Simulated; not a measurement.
The relaxed structure here is a generated cell of AlNi: the first start was made by placing the elements on the sites of a structure type, and the end was not matched to a known phase here, so it may be hypothetical. Known forms of AlNi include space group No. 221.

The end point of a relaxation of AlNi. All values below come from PBE (plane waves to 420 eV, PAW, scalar-relativistic).

```xyz
8
Lattice="5.0578 0.0000 0.0000 0.0000 4.5707 0.0000 0.0000 0.0000 4.3538" Properties=species:S:1:pos:R:3 pbc="T T T"
Al     1.7129     2.5753     1.0884
Al     1.7129     4.2808     3.2653
Al     3.3449     0.2899     1.0884
Al     3.3449     1.9954     3.2653
Ni     4.3127     2.6070     1.0884
Ni     4.3127     4.2491     3.2653
Ni     0.7451     0.3216     1.0884
Ni     0.7451     1.9637     3.2653
```

Problem. Find the space group and the Wyckoff positions (tolerance 0.01 Å).

Solution. Space group Pbcm (No. 57); a = 5.0578 Å, b = 4.5707 Å, c = 4.3538 Å, α = β = γ = 90.00°

```tsv
atom	site	symmetry	x	y	z
Al	4d	..m	0.6613	0.0634	0.2500
Ni	4d	..m	0.1473	0.0704	0.2500
```

Problem. Give the shortest distances between elements (the closest pairs, up to four, under 3.6 Å).

Solution. Al–Ni 2.45 Å; Ni–Ni 2.72 Å; Al–Al 2.77 Å.

- Volume per atom: 12.58 Å³
- Band gap: zero (metallic)
- Density of states at the Fermi level: about 0.54 states/eV/atom (0.05 eV Fermi–Dirac broadening, 9×10×11 k-mesh)

No spin polarisation in the result. A magnetic state may lie lower.

The run could not lose the symmetry of its start, so the end can be a saddle point.

It was reached from a disturbed copy of a P4/nmm (No. 129) cell (AFLOW prototype AB_tP4_129_c_c (B11, as in TiCu)), against which it lies -0.04 eV/atom.
